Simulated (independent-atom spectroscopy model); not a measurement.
Microprobe k-ratios of SmZnPO

Material: SmZnPO, density 6.228 g/cm³ (from a DFT-relaxed cell). k-ratios are calculated against notional pure-element standards by Monte Carlo with 8000 tracks; absorption is included, secondary fluorescence is not, and H to Be give no line. Absorption of lines under 1 keV comes from tables that are poor there, so their k-ratios are uncertain by tens of per cent; lines near an edge of the matrix are ill-defined too.

Beam 15 keV at normal incidence, take-off angle 40°.

| line | mass share (%) | k-ratio | k / mass fraction | escaping fraction | mean depth (nm) |
| --- | --- | --- | --- | --- | --- |
| Sm Lα | 57.2 | 0.511 | 0.89 | 0.96 | 210 |
| Zn Kα | 24.9 | 0.259 | 1.04 | 0.96 | 170 |
| P Kα | 11.8 | 0.0851 | 0.72 | 0.57 | 280 |
| O Kα | 6.1 | 0.0345 | 0.57 | 0.29 | 310 |

Run: 0.52 s of CPU time on 1 thread of Intel(R) Xeon(R) Processor @ 2.60GHz (shared host), peak memory 0.87 GiB. The time includes the standards where they had not yet been cached.
